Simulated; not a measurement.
An input for a plane-wave PAW code:

```yaml
crystal:
  lattice:
    - [-2.0946259202, 2.0946259202, 4.4046538154]
    - [2.0946259202, -2.0946259202, 4.4046538154]
    - [2.0946259202, 2.0946259202, -4.4046538154]
  atoms:
    - { symbol: Pa, position: [0.0, 0.0, 0.0], spin: 0.05 }
    - { symbol: Ga, position: [0.5, 0.5, 0.0] }
    - { symbol: Ga, position: [0.75, 0.25, 0.5] }
    - { symbol: Ga, position: [0.25, 0.75, 0.5] }
basis:
  ecutwfc: 420
  ecutrho_ratio: 4
kpoints:
  mp_grid: { grid: [10, 10, 10] }
hamiltonian:
  xc: pbesol
scf:
  occupations: { method: gaussian, width: 0.05 }
  lower_state_search: "off"
output:
  forces: true
  stress: true
  eigenvalues: true
  populations: true
magnetization:
  spin_polarized: true
relax:
  f_tol: 0.01
  max_steps: 40
  cell: { stress_tol: 0.1, fix: [volume] }
checkpoint:
  read: start.run
```

The folder start.run holds the converged state of an earlier run on the same cell; the run starts from that state's density and uses only the symmetry operations that the state has.

The cell came from substitution into a structure type; no database entry of this phase was matched, which doesn't show that none exists.

Task: Predict the main results.

Result: Energy lowered by 0.2 meV/atom, pressure -0.3 GPa, gap on the mesh zero (metallic), no spin moment left (PBEsol, scalar-relativistic).

The output:

```
band count auto-derived: 36 (N_el = 52.0; filled up to band 26; 32 by the electrons, moments and atoms)
Pseudopotentials: kind: paw
Pseudopotential: Pa, paw, valence charge 13, recommended cutoff 420 eV (normal), Pa.paw
Pseudopotential: Ga, paw, valence charge 13, recommended cutoff 420 eV (normal), Ga.paw
Crystal: 4 atoms, lattice volume = 77.301 Å³
Basis set: ecut = 420 eV, 1515 PW (Γ), exchange–correlation on 72×72×72 points (8 copies of the dense FFT grid, shifted against one another)
Bands: 36, of which v1, the nominal top of the filled ones, is band 26 counted from 1 (25 counted from 0)
Symmetry: 16 space group operations
Space group: I4/mmm (ITA 139), of the structure as read, at distance tolerance 4.3e-5 Å
Magnetic group: BNS 139.531 (UNI 1191), of the structure as read, at distance tolerance 4.3e-5 Å
k-points: 102 of 1000
Initial density: read from a saved state, or passed on in memory by an earlier SCF of this step, an earlier step, the calling program or the single point that the run made first
Starting moments: Σ|m| = 0.05 μB on 1 of 4 sites; this step starts from the density that it was given
Initial wavefunctions: pseudopotential atomic-orbital guess
Functional: x = pbesol(κ = 0.804, μ = 0.12346), c = pbesol(β = 0.046)
iter 1 solved again at ethr=3.80e-6 eV; its pass at ethr=3.10e-3 eV (dr2=1.98e-3 eV) is discarded
```

```
SCF iter   1: F=—  HF=-24697.358500 eV  |F-HF|=—  |Δ(HF+E_count)|=         —  Δρ=9.30e-4 (↑9.30e-4 ↓9.30e-4)  dr2=1.95e-3  dr2_m=2.03e-14  M=0.000 μB ∫|m|=0.000 μB  β_m=0.30  ethr=3.80e-6  ⟨swp⟩=2.1  Hψ=40910  notcnv=0
SCF iter   2: F=—  HF=-24697.358084 eV  |F-HF|=—  |Δ(HF+E_count)|=   4.16e-4  Δρ=5.45e-4 (↑5.45e-4 ↓5.45e-4)  dr2=5.26e-4  dr2_m=5.07e-15  M=0.000 μB ∫|m|=0.000 μB  β_m=0.47  ethr=3.75e-6  ⟨swp⟩=1.0  Hψ=7348  notcnv=0
SCF iter   3: F=—  HF=-24697.357897 eV  |F-HF|=—  |Δ(HF+E_count)|=   1.87e-4  Δρ=1.52e-4 (↑1.52e-4 ↓1.52e-4)  dr2=4.98e-5  dr2_m=1.32e-15  M=0.000 μB ∫|m|=0.000 μB  β_m=0.53  ethr=1.01e-6  ⟨swp⟩=1.8  Hψ=8750  notcnv=0
SCF iter   4: F=—  HF=-24697.357885 eV  |F-HF|=—  |Δ(HF+E_count)|=   1.23e-5  Δρ=5.37e-5 (↑5.37e-5 ↓5.37e-5)  dr2=8.10e-6  dr2_m=7.16e-15  M=0.000 μB ∫|m|=0.000 μB  β_m=0.71  ethr=9.58e-8  ⟨swp⟩=1.2  Hψ=7376  notcnv=0
SCF iter   5: F=—  HF=-24697.357883 eV  |F-HF|=—  |Δ(HF+E_count)|=   1.53e-6  Δρ=1.84e-5 (↑1.84e-5 ↓1.84e-5)  dr2=1.49e-6  dr2_m=1.78e-15  M=0.000 μB ∫|m|=0.000 μB  β_m=0.64  ethr=1.56e-8  ⟨swp⟩=2.0  Hψ=11804  notcnv=0
SCF iter   6: F=—  HF=-24697.357883 eV  |F-HF|=—  |Δ(HF+E_count)|=   5.92e-7  Δρ=7.15e-6 (↑7.15e-6 ↓7.15e-6)  dr2=2.42e-7  dr2_m=1.30e-15  M=0.000 μB ∫|m|=0.000 μB  β_m=0.72  ethr=2.87e-9  ⟨swp⟩=2.0  Hψ=11337  notcnv=0
SCF iter   7: F=-24697.357882 eV  HF=-24697.357882 eV  |F-HF|=4.97e-9  |Δ(HF+E_count)|=   6.48e-8  Δρ=1.90e-6 (↑1.90e-6 ↓1.90e-6)  dr2=9.39e-9  dr2_m=4.23e-16  M= 0.000 μB ∫|m|=0.000 μB  ethr=1.92e-10  ⟨swp⟩=4.1  Hψ=19844  notcnv=0
SCF 1 converged in 7 iterations: F = -24697.357882 eV  dr2 = 9.39e-9
relax step   1: F+E_penalty+E_count = -24697.35788244 eV  Δ(F+E_penalty+E_count) = +0.000e0 eV  max|allowed force component| = 8.674e-18 eV/Å  Δτ_max = 0.0000 Å  P = -0.193 GPa  Ω = 77.301 Å³  fix = [volume]  reactions: volume -0.193 GPa  (7 SCF iters, dr2 threshold 1.00e-7 eV, accepted)
SCF iter   1: F=—  HF=-24697.358909 eV  |F-HF|=—  |Δ(HF+E_count)|=         —  Δρ=5.48e-4 (↑5.47e-4 ↓5.48e-4)  dr2=1.20e-3  dr2_m=8.59e-9  M=0.000 μB ∫|m|=0.000 μB  β_m=0.30  ethr=1.87e-6  ⟨swp⟩=2.3  Hψ=33588  notcnv=0
...
SCF 2 converged in 6 iterations: F = -24697.358741 eV  dr2 = 2.98e-7
...
SCF iter   4: F=—  HF=-24697.358749 eV  |F-HF|=—  |Δ(HF+E_count)|=   3.01e-8  Δρ=5.43e-7 (↑5.41e-7 ↓5.43e-7)  dr2=1.44e-9  dr2_m=3.23e-14  M= 0.000 μB ∫|m|=0.000 μB  β_m=0.65  ethr=8.17e-11  ⟨swp⟩=1.8  Hψ=8220  notcnv=0
SCF iter   5: F=—  HF=-24697.358749 eV  |F-HF|=—  |Δ(HF+E_count)|=  2.76e-10  Δρ=3.62e-7 (↑3.61e-7 ↓3.62e-7)  dr2=4.59e-10  dr2_m=8.95e-15  M= 0.000 μB ∫|m|=0.000 μB  β_m=0.67  ethr=1.00e-12  ⟨swp⟩=4.5  Hψ=24538  notcnv=0
SCF iter   6: F=-24697.358749 eV  HF=-24697.358749 eV  |F-HF|=3.64e-12  |Δ(HF+E_count)|=  1.64e-10  Δρ=4.40e-8 (↑4.38e-8 ↓4.40e-8)  dr2=7.36e-12  dr2_m=6.88e-17  M= 0.000 μB ∫|m|=0.000 μB  ethr=1.00e-12  ⟨swp⟩=4.0  Hψ=22395  notcnv=0
SCF 3 converged in 6 iterations: F = -24697.358749 eV  dr2 = 7.36e-12
```

```
SCF converged after 6 iterations
Magnetization:  0.0000 μB (26.0000 up, 26.0000 down)
Absolute magnetization: 0.0000 μB (∫|ρ↑−ρ↓|, with the PAW one-centre terms)
Per-site moments (μB) at R_I (Å): [(0.00000, 1.22590), (0.00000, 1.22590), (0.00000, 1.22590), (0.00000, 1.22590)]
Free energy (F): -24697.358749 eV
E sigma→0 (E₀):  -24697.356601 eV
Entropy (-TS):   -0.004296 eV (-1.074 meV/atom)
Fermi energy:    13.418601 eV
--- Per-component energies (eV) ---
  E_band       = 25.509350
  E_kinetic    = 597.207147
  E_local      = -5558.739269  (includes V_loc(G=0)·N_el)
  E_nonlocal   = 1460.041970
  E_hartree    = 2601.271349
  E_xc         = -443.247255
  E_vxc        = -357.345969  (∫ρ·V_xc dr)
  E_paw        = -18118.385580  (= ΣΔE_a)
  E_vpaw       = -1318.196897  (= ΣTr[D̂ρ^β])
  E_aug_tail   = -0.000368  (compensation charges beyond the density's cutoff)
  E_ewald      = -5238.249144
  E_core_change = 2.746696  (= ΣΔE_core)
  E_smearing   = -0.004296  (= −TS)
--- Forces (eV/Å), atoms counted from 1 ---
  atom   1  Pa     0.00000000     0.00000000     0.00000000
  atom   2  Ga     0.00000000     0.00000000     0.00000000
  atom   3  Ga     0.00000000     0.00000000     0.00000000
  atom   4  Ga     0.00000000     0.00000000     0.00000000
--- Stress (GPa, compression-positive) ---
       -0.319136       0.000000       0.000000
        0.000000      -0.319136       0.000000
        0.000000       0.000000      -0.171311
  P = ⅓ Tr σ = -0.2699 GPa (-2.699 kbar)
--- Relaxed structure (2 steps of the walk, 2 accepted, 1 SCFs on fresh bases) ---
  F+E_penalty+E_count = -24697.35874946 eV   max|allowed force component| = 1.908e-17 eV/Å   (the final SCF, on the basis selected at the relaxed cell)
  cell:  # Å, volume = 77.3009 Å³
    - [-2.10144, 2.10144, 4.37613]
    - [2.10144, -2.10144, 4.37613]
    - [2.10144, 2.10144, -4.37613]
  atoms:
    - { symbol: Pa, position: [0.00000, 0.00000, 0.00000] }
    - { symbol: Ga, position: [0.50000, 0.50000, 0.00000] }
    - { symbol: Ga, position: [0.75000, 0.25, 0.50000] }
    - { symbol: Ga, position: [0.25, 0.75000, 0.50000] }
--- Löwdin populations: 4 sites ---
  site symbol       q [e]    m [muB]
     0     Pa     13.3524     0.0000
     1     Ga     12.8268     0.0000
     2     Ga     12.8824     0.0000
     3     Ga     12.8824     0.0000
```

Total energies depend on the potentials used, so only differences within one code and one set of settings carry meaning.

These numbers lack spin–orbit coupling. The starting moments died out; a magnetic state reached from other starts isn't excluded.

Of two timed runs behind this (inputs of 4 atoms), the shorter took 57 s of wall time and the longer 73 s, on 4 threads (processor not recorded). For example: PBEsol fixed-volume relaxation, 57 s. The program was a development build.
